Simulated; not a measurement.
Starting cell, NbP (NbAs type, space group I4_1md):

```yaml
crystal:
  lattice:
    - [-1.67001, 1.67001, 5.72401]
    - [1.67001, -1.67001, 5.72401]
    - [1.67001, 1.67001, -5.72401]
  atoms:
    - { symbol: Nb, position: [0.99944, 0.99944, 0.00000] }
    - { symbol: Nb, position: [0.74944, 0.24944, 0.50000] }
    - { symbol: P, position: [0.41656, 0.41656, 0.00000] }
    - { symbol: P, position: [0.16656, 0.66656, 0.50000] }
```

In this cell atom 1 (Nb, nearest neighbour P at 2.540 Å; its periodic images, 3.3 Å or more away, move with it) is moved by s along Cartesian z, unit vector (0.000, 0.000, 1.000); all other atoms and the cell stay fixed.

Method: r2SCAN (plane waves to 500 eV, PAW, scalar-relativistic). k mesh 16×16×16 (Γ-centred), Fermi-Dirac smearing 0.05 eV. Energies are smeared free energies. With partly filled bands, energies and forces of such displacements shift with the k mesh and the smearing. At this level the bands of NbP touch or barely overlap. NbP is run without spin polarisation. NbP was placed on the NbAs prototype; in this space group it isn't among the measured cells at hand, so whether it has been observed is unchecked. NbP was relaxed with its symmetry unable to fall. The zero of ΔE is the undisplaced structure. The last digit holds for this mesh only.

| s (Å) | ΔE (meV/cell) |
|---|---|
| -0.510 | 1658.3 |
| -0.408 | 1140.5 |
| -0.306 | 685.3 |
| -0.204 | 323.0 |
| -0.102 | 85.0 |
| 0.000 | 0.0 |
| 0.102 | 90.9 |
| 0.204 | 372.0 |
| 0.306 | 852.0 |
| 0.408 | 1541.6 |
| 0.510 | 2458.4 |

**Question.** What force constant k = d²E/ds² at s = 0 does the table give?

**Answer.** 17 eV/Å². It is the second difference of the nearest points, corrected with the next pair.

**Question.** With k = 16.95 eV/Å² from the forces, is the well harmonic out to s = 0.510 Å?

**Answer.** ½ks² = 2204 meV/cell against the computed 2458 meV/cell, so the well is stiffer than harmonic there.

(For displaced atoms, the force is minus the slope of the energy, and its curvature is a force constant, which sets phonon frequencies.)
